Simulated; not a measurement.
MoSi2-type AcRe2

Computed with an electronic-structure code (plane waves, PAW, 600 eV cutoff): PBE, scalar-relativistic, no spin polarisation, Γ-centred 14×14×14 mesh, 0.05 eV Gaussian smearing; PAW files: the program's generated set soft_2.

```xyz
3
Lattice="-1.7578 1.7578 5.7872 1.7578 -1.7578 5.7872 1.7578 1.7578 -5.7872" Properties=species:S:1:pos:R:3 pbc="T T T"
Ac    0.0000    0.0000    0.0000
Re    0.0000    0.0000    3.1647
Re    0.0000    0.0000    8.4097
```

The start was a prototype's sites filled with these elements, not a measured cell.

Q: Which orbitals carry the states at the Fermi level, and how many states are there?

A: Within 0.1 eV of it: Re 5d 60 %, Ac 6d 30 % (shares among the projected shells; no valence p shell of Re is among them; no valence p shell of Ac is among them). The density of states at the Fermi level is about 3 states/eV per cell, averaged over 0.3 eV.

Density of states (tetrahedra, averaged over 0.4 eV; states/eV per cell of 3 atoms; energy in eV from the Fermi level; projections on Löwdin-orthogonalised atomic orbitals, summed over sites):

```tsv
E	total	Re 5d	Ac 6d	Re 6s	Ac 5f	Ac 7s
-6.45	0.44	0.08	0.03	0.26	0.01	0.03
-6.05	0.56	0.15	0.05	0.28	0.01	0.03
-5.65	1.06	0.59	0.08	0.31	0.02	0.02
-5.25	1.37	0.80	0.13	0.35	0.02	0.02
-4.85	1.97	1.29	0.22	0.37	0.03	0.02
-4.45	3.75	3.02	0.20	0.39	0.06	0.01
-4.05	1.81	1.61	0.08	0.07	0.02	0.01
-3.65	3.23	2.46	0.34	0.11	0.04	0.21
-3.25	4.09	2.89	0.36	0.17	0.06	0.47
-2.85	2.37	1.85	0.24	0.14	0.05	0.01
-2.45	3.50	2.65	0.45	0.17	0.07	0.04
-2.05	3.81	2.76	0.53	0.20	0.10	0.06
-1.65	4.21	2.76	0.82	0.23	0.13	0.10
-1.25	3.75	2.47	0.73	0.14	0.15	0.09
-0.85	2.32	1.53	0.38	0.08	0.11	0.10
-0.45	1.78	1.13	0.38	0.04	0.08	0.06
-0.05	2.84	1.67	0.83	0.05	0.13	0.06
0.35	3.60	2.20	0.92	0.15	0.16	0.07
0.75	4.07	2.78	0.82	0.13	0.16	0.07
1.15	4.34	2.66	1.02	0.19	0.22	0.09
1.55	3.80	2.07	0.99	0.13	0.28	0.12
1.95	3.11	1.62	0.82	0.08	0.33	0.09
2.35	2.47	1.17	0.66	0.06	0.39	0.04
```

With 51 valence electrons in the calculation's cell and no magnetic order, the bands, two electrons each, can't all be full or empty: band theory demands a metal. (Only strong correlation, outside this picture, could make a Mott insulator of it.)

These numbers lack spin–orbit coupling.

Cost: the PBE single point behind this (3 atoms in its input) took 86 s (wall time) on 2 threads (processor not recorded). The program was a development build.
